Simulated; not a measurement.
In the unnamed program at the PBEsol level (PAW), Ge in the hexagonal phase (P6_3/mmc; Ge on 4f) relaxes to a = 3.998 Å, c = 6.594 Å. Ge has 4 nearest neighbours from 2.45 Å (tetrahedral).

Electronic character: no gap, with almost no states at the Fermi level (zero-gap or semimetallic). HSE06 on the same cell gives 0.38 eV (a hybrid on a coarse mesh can open a false gap in a semimetal). Gap from PBEsol with spin–orbit coupling: none (metallic).

The bulk modulus is 67.6 GPa. The relaxed-ion elastic constants in GPa are C11 = 136, C12 = 38.4, C13 = 25.4, C33 = 157, C44 = 38.3. The elastic constants imply a Debye temperature near 346 K. The highest mode at Γ lies at 285 cm⁻¹.

The workflow started from a Materials Project entry (that database holds measured and hypothetical structures alike); the Crystallography Open Database copy checked does not list it. It is not the phase usual at ambient conditions (space group No. 227). The cell was relaxed with PBEsol under the symmetry of its start; of distortions, only those at the zone centre were tested. As this level gives no gap, shear constants depend on the k-mesh and smearing (Fermi–Dirac, 0.1 eV here). As this level gives no gap, phonon frequencies hold no LO–TO term and depend on the k-mesh and smearing (Fermi–Dirac, 0.1 eV here). Scalar-relativistic: spin–orbit coupling is off unless named, which matters more the heavier the elements.

Potentials: the earlier of the program's two PAW sets. The files were generated under PBE; for other functionals the program regenerates the frozen cores, and for LDA and PBEsol the local potential too.
